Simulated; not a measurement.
**Is this B₂P stable against decomposition?**

The calculation used DFT PBE, scalar-relativistic, plane waves, PAW. All cells share a 420 eV cutoff and Γ-centred k meshes spaced at most about 0.3 Å⁻¹ (about 0.25 or finer for metals, 2π included). No spin polarisation.

Energies over the elements count from the elements' standard structures at the same level, with no fitted energy shifts. The references include black phosphorus.

These are static total energies at zero pressure. The reference form of P is held partly by dispersion forces, which this level lacks.

The competitors are the elements and 2 reference phases of this chemical system (from databases or known types: B6P, BP), relaxed at the same level; other known phases may be missing.

The candidate was reached from: 4-, 6-connected net, elements by coordination.

```cif
data_structure
_symmetry_space_group_name_H-M 'Pa-3'
_symmetry_Int_Tables_number 205
_cell_length_a 4.9194
_cell_length_b 4.9194
_cell_length_c 4.9194
_cell_angle_alpha 90.000
_cell_angle_beta 90.000
_cell_angle_gamma 90.000
_cell_volume 119.05
loop_
_atom_site_label
_atom_site_type_symbol
_atom_site_symmetry_multiplicity
_atom_site_Wyckoff_symbol
_atom_site_fract_x
_atom_site_fract_y
_atom_site_fract_z
_atom_site_occupancy
B1 B 8 c 0.59900 0.90100 0.09900 1
P1 P 4 a 0.00000 0.00000 0.00000 1
```

The lowest competing mixture at this composition:

| phase | space group | source | share of atoms | ΔE_f (eV/atom) |
| --- | --- | --- | --- | --- |
| BP | F-43m (No. 216) | Materials Project | 0.5333 | -0.429 |
| B6P | R-3m (No. 166) | Materials Project | 0.4667 | -0.297 |

Question: What are the hull's energy here, the candidate's formation energy and its margin?

Answer: The hull lies at -0.367 eV/atom, the weighted sum of the last column. The candidate has 0.718 eV/atom, which is 1.08 eV/atom above it (1.09 eV/atom from unrounded values). The candidate matches no cell in the subsets of the Crystallography Open Database and the Materials Project at hand. The margin is far too high for a likely synthesis. It has the anti-pyrite type. It holds B–B pairs (shortest 1.69 Å).
